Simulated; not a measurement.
Input:

Input:
```yaml
crystal:
  lattice:
    - [2.1221814979, 1.2252420591, 6.9291870767]
    - [-2.1221814979, 1.2252420591, 6.9291870767]
    - [0.0, -2.4504841181, 6.9291870767]
  atoms:
    - { symbol: Pb, position: [0.7532616936, 0.7532616936, 0.7532616936] }
    - { symbol: Pb, position: [0.2467383064, 0.2467383064, 0.2467383064] }
    - { symbol: Se, position: [0.0, 0.0, 0.0] }
    - { symbol: S, position: [0.5, 0.5, 0.5] }
kpoints:
  mp_grid: { grid: [8, 8, 8] }
  band_path:
    path:
      - [[0.0, 0.0, 0.0], [0.5, 0.5, 0.5], [0.8124890024, 0.1875109976, 0.5]]  # Γ-T-H_2
      - [[0.5, -0.1875109976, 0.1875109976], [0.5, 0.0, 0.0], [0.0, 0.0, 0.0], [0.3437554988, -0.3437554988, 0.0]]  # H_0-L-Γ-S_0
      - [[0.6562445012, 0.0, 0.3437554988], [0.5, 0.0, 0.5], [0.0, 0.0, 0.0]]  # S_2-F-Γ
      - [VBM, CBM]
    npoints: 16
basis: { xc_grid: 2 }
hamiltonian:
  xc: pbesol
  pseudopotentials: { kind: paw }
scf:
  n_extra_bands: 8
  convergence: { dr2_threshold: 0.0000000001 }
  occupations: { method: fixed }
checkpoint: { write: static.run }
output:
  forces: true
  stress: true
  eigenvalues: true
  cutoff_correction: 700 eV
  dos:
    e_range: [-15.0, 12.0]
    de: 0.05
    nscf_kmesh: { grid: [12, 12, 12] }
    projected: { site_lists: { cell: [Pb, S, Se] } }
```

Output (shortened):

```
basis.fft_grid_basis auto: the FFT boxes are laid along the combinations [[1, 0, -1], [0, 1, -1], [0, 0, 1]] of the cell's own vectors, 4.244, 4.244 and 7.350 …
Pseudopotential: Pb, paw, valence charge 14
Pseudopotential: Se, paw, valence charge 16
Pseudopotential: S, paw, valence charge 6
Functional definition: PBEsol
Crystal: 4 atoms, lattice volume = 108.103 Å³
Basis set: ecut = 420 eV, 2123 PW (Γ), FFT grids on a1−a3, a2−a3, a3, exchange–correlation on 60×60×100 points (8 copies of the dense FFT grid, shifted against one another)
Bands: 33, of which v1, the nominal top of the filled ones, is band 25 counted from 1 (24 counted from 0)
Symmetry: 12 space group operations
Space group: R-3m (ITA 166), of the structure as read, at distance tolerance 4.8e-5 Å
k-points: 65 of 512
SCF iter   1: F=—  HF=-29821.137200 eV  |F-HF|=—  |Δ(HF+E_count)|=         —  Δρ=3.44e-3  dr2=2.46e-2  ethr=1.77e-3  ⟨swp⟩=5.0  Hψ=7562  notcnv=0  defer=373
preconditioner: auto → Resta (q_TF=auto, 2.399 Å⁻¹)
SCF iter   2: F=—  HF=-29821.127714 eV  |F-HF|=—  |Δ(HF+E_count)|=   9.49e-3  Δρ=1.10e-3  dr2=1.73e-3  ethr=4.91e-5  ⟨swp⟩=2.0  Hψ=3235  notcnv=0  defer=384
SCF iter   3: F=—  HF=-29821.127326 eV  |F-HF|=—  |Δ(HF+E_count)|=   3.87e-4  Δρ=4.06e-4  dr2=1.80e-4  ethr=3.46e-6  ⟨swp⟩=3.0  Hψ=3468  notcnv=0  defer=385
SCF iter   4: F=—  HF=-29821.127321 eV  |F-HF|=—  |Δ(HF+E_count)|=   5.56e-6  Δρ=1.47e-4  dr2=2.50e-5  ethr=3.60e-7  ⟨swp⟩=2.3  Hψ=3368  notcnv=0  defer=327
SCF iter   5: F=—  HF=-29821.127335 eV  |F-HF|=—  |Δ(HF+E_count)|=   1.48e-5  Δρ=5.46e-5  dr2=5.07e-6  ethr=4.99e-8  ⟨swp⟩=2.4  Hψ=3037  notcnv=0  defer=269
SCF iter   6: F=—  HF=-29821.127334 eV  |F-HF|=—  |Δ(HF+E_count)|=   1.80e-6  Δρ=1.32e-5  dr2=2.12e-7  ethr=1.01e-8  ⟨swp⟩=2.0  Hψ=3665  notcnv=0  defer=218
SCF iter   7: F=—  HF=-29821.127335 eV  |F-HF|=—  |Δ(HF+E_count)|=   1.87e-6  Δρ=4.76e-6  dr2=2.28e-8  ethr=4.23e-10  ⟨swp⟩=2.0  Hψ=3665  notcnv=0  defer=130
SCF iter   8: F=—  HF=-29821.127335 eV  |F-HF|=—  |Δ(HF+E_count)|=   2.51e-8  Δρ=1.25e-6  dr2=1.20e-9  ethr=4.55e-11  ⟨swp⟩=2.0  Hψ=3665  notcnv=0  defer=130
SCF iter   9: F=-29821.127335 eV  HF=-29821.127335 eV  |F-HF|=0.00e0  |Δ(HF+E_count)|=   1.46e-9  Δρ=1.37e-7  dr2=1.98e-11  ethr=1.00e-12  ⟨swp⟩=9.9  Hψ=13816  notcnv=0
SCF 1 converged in 9 iterations: F = -29821.127335 eV  dr2 = 1.98e-11
NSCF: frozen V_eff on 32 k-points
NSCF: frozen V_eff on 32 k-points
NSCF: frozen V_eff on 32 k-points
NSCF: frozen V_eff on 32 k-points
NSCF: frozen V_eff on 6 k-points
NSCF: frozen V_eff on 14 k-points
NSCF: frozen V_eff on 10 k-points
NSCF: frozen V_eff on 9 k-points
NSCF: frozen V_eff on 9 k-points
NSCF: frozen V_eff on 8 k-points
NSCF: frozen V_eff on 5 k-points
NSCF: frozen V_eff on 132 k-points
NSCF: frozen V_eff on 189 k-points
SCF converged after 9 iterations
Free energy (F): -29821.127335 eV
Harris-Foulkes:  -29821.127335 eV  (|F-HF|=0.00e0)
Internal energy: -29821.127335 eV  (E = F + TS)
E sigma→0 (E₀):  -29821.127335 eV
Estimated correction to a cutoff of 700 eV: -0.002487 eV
Fermi energy:    8.824647 eV
--- Per-component energies (eV) ---
  E_band       = -481.044994
  E_kinetic    = 799.778430
  E_local      = -4942.174300  (includes V_loc(G=0)·N_el)
  E_nonlocal   = 140.071903
  E_hartree    = 2211.751561
  E_xc         = -638.648098
  E_vxc        = -452.081984  (∫ρ·V_xc dr)
  E_paw        = -22958.830424  (= ΣΔE_a)
  E_vpaw       = -450.141766  (= ΣTr[D̂ρ^β])
  E_aug_tail   = -0.000544  (compensation charges beyond the density's cutoff)
  E_ewald      = -4434.270496
  E_core_change = 1.194633  (= ΣΔE_core)
  E_smearing   =  0.000000  (= −TS)
  E_closure    = 0.000000  (closes the sum)
  Σ components = -29821.127335   (vs F -29821.127335, Δ=0.00e0)
  [band-id]    e_kinetic+e_local+e_nonlocal+2·e_hartree+e_vxc+e_vpaw+e_augmentation_tail = -481.045139   (vs E_band -481.044994, Δ=-1.45e-4)
--- Forces (eV/Å), atoms counted from 1 ---
  atom   1  Pb     0.00000000     0.00000000     0.00005655
  atom   2  Pb     0.00000000     0.00000000    -0.00005655
  atom   3  Se     0.00000000     0.00000000     0.00000000
  atom   4  S      0.00000000     0.00000000     0.00000000
  max |Σ_I F_I| component: 2.31e-18 eV/Å
--- Stress (GPa, compression-positive) ---
       -0.000012       0.000000       0.000000
        0.000000      -0.000012       0.000000
        0.000000       0.000000       0.000099
  P = ⅓ Tr σ = 0.0000 GPa (0.000 kbar)
--- Band table (eV; the first three rows and the last of 65) ---
  k-point 0: bands = ["-38.5152", "-38.5145", "-38.5145", "-38.5056", "-38.5056", "-7.9983", "-7.9983", "-7.9741", "-7.9741", "-7.9729", "-7.9710", "-7.9671", "-7.9671", "-7.9296", "-7.9296", "-4.9054", "-3.6948", "-0.1097", "2.6328", "6.6168", "6.6168", …
  k-point 1: bands = ["-38.5152", "-38.5145", "-38.5145", "-38.5056", "-38.5056", "-8.0113", "-7.9920", "-7.9756", "-7.9740", "-7.9715", "-7.9677", "-7.9664", "-7.9637", "-7.9365", "-7.9304", "-4.7862", "-3.6186", "0.0249", "2.2464", "6.0935", "6.4986", …
  k-point 2: bands = ["-38.5151", "-38.5145", "-38.5145", "-38.5056", "-38.5056", "-8.0416", "-7.9949", "-7.9793", "-7.9782", "-7.9703", "-7.9597", "-7.9566", "-7.9492", "-7.9448", "-7.9309", "-4.4449", "-3.4449", "0.3331", "1.5012", "4.7525", "6.2204", …
  k-point 64: bands = ["-38.5152", "-38.5145", "-38.5145", "-38.5056", "-38.5056", "-7.9864", "-7.9864", "-7.9802", "-7.9802", "-7.9734", "-7.9695", "-7.9582", "-7.9582", "-7.9446", "-7.9446", "-4.4920", "-4.3298", "1.2368", "1.2579", "6.6557", "6.6557", …
```

Cost: about 40 core-seconds (a rough figure) on shared cores.

The first step of the workflow began from a Materials Project structure, measured or hypothetical; the Crystallography Open Database copy checked does not list it. Whether it is the stable phase at ambient conditions was not checked. Symmetry was held in the PBEsol relaxation; whether a distortion lowers the energy is not shown. Scalar-relativistic: spin–orbit coupling is off unless named, which matters more the heavier the elements.

Potentials: the later of the program's two PAW sets.

The program is a plane-wave DFT code.
